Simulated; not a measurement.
# How far is this LaO2 from the hull?

Theory: DFT PBE, scalar-relativistic, plane waves, PAW. All cells share a 420 eV cutoff and Γ-centred k meshes spaced at most about 0.3 Å⁻¹ (about 0.25 or finer for metals, 2π included). No spin polarisation.

Formation energies are uncorrected and refer to the elements' standard structures at the same level (O₂ as a molecule).

These are static total energies at zero pressure. In LaO2 P6/mmm an odd number of electrons in the primitive cell allows no gap without spin; a larger cell or a magnetic state could open one. A magnetic state wasn't ruled out in cells without spin, among them LaO2 P6/mmm.

The competitors are the elements and 3 reference phases of this chemical system (from databases or known types: La2O3, LaO, LaO2), relaxed at the same level; other known phases may be missing.

The candidate was reached from: random cell.

```yaml
crystal:
  lattice:
    - [3.83259, 0.00000, 0.00000]
    - [-1.91629, 3.31912, 0.00000]
    - [0.00000, 0.00000, 3.17590]
  atoms:
    - { symbol: La, position: [0.00000, 0.00000, 0.00000] }
    - { symbol: O, position: [0.33333, 0.66667, 0.50000] }
    - { symbol: O, position: [0.66667, 0.33333, 0.50000] }
```

The lowest competing mixture at this composition:

| phase | space group | source | share of atoms | ΔE_f (eV/atom) |
| --- | --- | --- | --- | --- |
| O₂ gas | - | element | 0.1667 | 0.000 |
| La2O3 | Ia-3 (No. 206) | COD | 0.8333 | -3.419 |

Task: What are the hull's energy here, the candidate's formation energy and its margin?

Result: The hull lies at -2.849 eV/atom, the weighted sum of the last column. The candidate has -1.977 eV/atom, which is 0.87 eV/atom above it. The candidate matches no cell in the subsets of the Crystallography Open Database and the Materials Project at hand. Such a cell could exist only far from equilibrium. It has the AlB2 type.
